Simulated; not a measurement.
**CsCl-type PaAg**

The computed numbers are results of r²SCAN, scalar-relativistic (collinear spin) in a plane-wave PAW code at 500 eV, Γ-centred 10×10×10 mesh, 0.05 eV Gaussian smearing. The datasets are the program's generated set soft_2.

```
Pa Ag
1.0
     3.63606    0.00000    0.00000
     0.00000    3.63606    0.00000
     0.00000    0.00000    3.63606
Pa Ag
1 1
Direct
  0.00000 0.00000 0.00000
  0.50000 0.50000 0.50000
```

The cell came from substitution into a structure type; no database entry of this phase was matched, which doesn't show that none exists.

Magnetic state: ferromagnetic, site spin moments Pa 1.18 μB.

Cell and atoms are those of this level's equilibrium.

The electronic state has lower symmetry than the lattice and leaves a non-hydrostatic stress of up to 1.2 GPa in this cell.

Path: Γ–X–M–Γ–R–X | R–M, with Γ = (0.000, 0.000, 0.000), X = (0.000, 0.500, 0.000), M = (0.500, 0.500, 0.000), R = (0.500, 0.500, 0.500) in reciprocal vectors of the calculation's cell.

Is it a metal or an insulator, and if it has a gap, where are the band edges on this path?

A metal: bands cross the Fermi level.

Bands as a text map, energy in eV from the Fermi level (dashes), each leg drawn with the same width, + spin up, o spin down, # both:
```
  3.71 |   o         +++   +   +oo     ++          ++
  3.43 |   +o       o+ +ooo+   o         o           
  3.14 |    o      o+ooo+ #     #+      o+          o
  2.86 |     o     oo++oo#     +++     +        +o o+
  2.57 |    +oooooo#++++o       +        ooo       ++
  2.29 |         o+     + +               o      +o  
  2.00 |     +oooooo#ooo##      oooooooo#ooooooooo#oo
  1.71 |ooooooooo+ ######oooooooo##ooooooo+ooooo#####
  1.43 |    oo######ooooo##    o######++#######+++ oo
  1.14 |########+########o######+ooo  ooo###   o#o###
  0.86 |####++++##++++++ #########+++++#+##+++++ o#++
  0.57 |oo####o+o+##    #++#oo##o+#+++++++#+++++#+   
  0.29 |+++  ++#++ +####++++++++ ++   o++o+#   o+++##
  0.00 |++++#-----++-o+#++o++++++++------+------+-##+
 -0.29 |   +        #++   +     +#+#+#++o   ++#++# ++
 -0.57 |+++ +o     +  ++##++++++++ +o   +   oo   o+++
 -0.86 |+++       +  + +  ++++++     + o +    +  +   
 -1.14 |   +++   + o+   ++        o +  #o   ++  o    
 -1.43 |     +#++                 +   o+  ++    +    
 -1.71 |      +   o+                  # +      #     
 -2.00 |       #o                  o o+  oo#  o+     
 -2.29 |        +#+                +o#    + oo+      
 -2.57 |          o                o+o  o#o ++o      
 -2.86 |        o +#o  o          o+ +##+     +#ooo  
 -3.14 |       o +  +##+#         +        o    +++##
 -3.43 |      o          o       #        +          
 -3.71 |        +        +                           
 -4.00 |       +                o          +         
        Γ      X      M      Γ      R      XR       M
```

No spin–orbit coupling, a notable omission for heavy elements. The run wasn't fully tested for a lower electronic state. The order of the orbitals lowers the symmetry, along an axis that is one of several equivalent ones. Site moments are of spin, integrated over atomic spheres. No antiparallel order was tried.

The run behind this (2 atoms in its input, 2 SCF iterations) needed 69 s of wall time on 2 threads (processor not recorded). The program was a development build.
